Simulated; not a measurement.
## AcBi (rocksalt structure)

Level of theory: DFT, r²SCAN, scalar-relativistic, no spin polarisation; plane waves to 600 eV with PAW datasets, Γ-centred 8×8×8 mesh, 0.05 eV Gaussian smearing. The datasets are the program's generated set soft_2.

```xyz
2
Lattice="0.0000 3.4518 3.4518 3.4518 0.0000 3.4518 3.4518 3.4518 0.0000" Properties=species:S:1:pos:R:3 pbc="T T T"
Ac    3.4518    3.4518    3.4518
Bi    0.0000    0.0000    0.0000
```

The start was a prototype's sites filled with these elements, not a measured cell.

Cell and atoms are those of this level's equilibrium.

The cell has space group Fm-3m (read at 0.01 Å). In it the stress is 0.00, 0.00, 0.00, 0.00, 0.00, 0.00 GPa and the largest force component 0.000 eV/Å. Each change below starts from this cell, without further relaxation. Stress is in GPa, positive in compression, in the order xx, yy, zz, yz, xz, xy; energies are counted from the cell above.

**Question.** What happens when atom 2 (Bi) is moved by 0.02 Å along z?

**Answer.** The energy changes by 0.5 meV per cell, and the force on it along the shift is -0.053 eV/Å (−F/u = 2.66 eV/Å²). Stress: 0.00, 0.00, 0.02, 0.00, 0.00, 0.00.
```tsv
atom	Fx (eV/Å)	Fy	Fz
Ac1	0.000	0.000	0.054
Bi2	0.000	0.000	-0.053
```

**Question.** What stress follows from an engineering strain of 1 % in zz, atoms carried along?

**Answer.** -0.13, -0.13, -1.07, 0.00, 0.00, 0.00 GPa; the energy changes by 2.8 meV per cell.
The change of the stress over the strain gives a clamped-atom stiffness of about 107 GPa for this component, a secant value that lies under the elastic constant in tension and over it in compression, by several per cent for each per cent of strain.
In a harmonic crystal the energy would rise by V(½Cε² − σ₀ε), with σ₀ the stress of the unstrained cell, = 2.7 meV, which matches.

**Question.** All atoms and the cell are disturbed at random:
```
CELL_PARAMETERS angstrom
-0.03775 3.42858 3.41580
3.40459 0.02943 3.34862
3.50687 3.46368 -0.07285
ATOMIC_POSITIONS crystal
Ac 0.50787 0.50407 0.50583
Bi 0.99213 0.99593 0.99417
```
Give the energy change, the stress and the forces.

**Answer.** 42.9 meV per cell; stress -0.43, 1.04, 1.32, -0.05, 0.71, -0.44 GPa. The gap on the mesh goes from 0.04 eV (close to the smearing width) to 0.11 eV (close to the smearing width).
```tsv
atom	Fx (eV/Å)	Fy	Fz
Ac1	-0.148	-0.294	-0.245
Bi2	0.148	0.294	0.245
```

These numbers lack spin–orbit coupling. Spin–orbit coupling shifts the heavy anion's p levels by more than this gap and may close it.

Cost: 4 timed runs behind this (r2SCAN single point; inputs of 2 atoms) took 14 to 76 s of wall time each, on 2 threads (processor not recorded). The program was a development build.
